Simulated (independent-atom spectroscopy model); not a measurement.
## Bi₂Rh: photoelectron survey

Material: Bi₂Rh, density 11.942 g/cm³ (from a cell in the Crystallography Open Database). Simulated survey. Each area is atoms × Dirac-Hartree-Slater cross section × dipole angular factor (unpolarised light) × TPP-2M mean free path, with flat transmission and tabulated elemental binding energies, so there are no chemical shifts. The TPP-2M gap parameter is set to 0, which shortens the paths if the solid is an insulator. Listed are full shells bound by more than 14 eV, with kinetic energy above 150 eV and area above 1 % of the strongest (a doublet is listed only if both partners pass the cuts on binding and kinetic energy, and then whole if its stronger partner passes 1 %); Auger lines and the 2s levels of N, O and F are left out, and shallow levels are bands in real solids.

Conditions: photon energy 1253.6 eV, 60° between source and analyser.

```
binding energy (eV)  assignment  relative intensity
               23.8    Bi 5d5/2                11.6
               26.9    Bi 5d3/2                 8.0
               47.3    Rh 4p3/2                 4.0
               50.5    Rh 4p1/2                 2.0
               81.4       Rh 4s                 1.9
               92.6    Bi 5p3/2                 8.8
              119.0    Bi 5p1/2                 3.2
              157.0    Bi 4f7/2               100.0
              159.3       Bi 5s                 3.4
              162.3    Bi 4f5/2                77.9
              307.2    Rh 3d5/2                27.4
              311.9    Rh 3d3/2                18.8
              440.1    Bi 4d5/2                62.7
              464.0    Bi 4d3/2                40.5
              496.5    Rh 3p3/2                17.4
              521.3    Rh 3p1/2                 8.4
              628.1       Rh 3s                 5.7
              678.8    Bi 4p3/2                23.3
              805.2    Bi 4p1/2                 5.7
              939.0       Bi 4s                 4.9
```

Problem. How do the shares of the listed intensity compare with the atomic fractions?

Solution. Bi: 80.3 % of the intensity, 66.7 % of the atoms; Rh: 19.7 % of the intensity, 33.3 % of the atoms. Subshell cross sections and mean free paths differ from peak to peak.
